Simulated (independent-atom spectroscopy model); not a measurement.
Simulated ion backscattering from a thin film (Rutherford cross sections with L'Ecuyer screening, mean atomic weights, no energy loss or resonances); ideal resolution, and atoms about as light as the ion give no peak. Conditions: 2 MeV ⁴He ions, scattering angle 170°.

Q: Every element of the compound shows at least one peak. Which elements are present, and in what ratio?

| energy (keV) | relative intensity |
| --- | --- |
| 147 | 0.081 |
| 725 | 7.9 |
| 856 | 1.5 |
| 1685 | 100.0 |

In this model the signal per atom, relative to the largest, is 0.00243 for the peak at 147, 0.0339 for the peak at 725, 0.0445 for the peak at 856, 1.00 for the peak at 1685.

A: LiNb₃O₇F. Assignments: 147 Li, 725 O, 856 F, 1685 Nb. Intensity over signal per atom gives Li 0.081/0.00243 ≈ 33, O 7.9/0.0339 ≈ 230, F 1.5/0.0445 ≈ 33, Nb 100.0/1.00 ≈ 100, in the ratio 1 : 7 : 1 : 3.
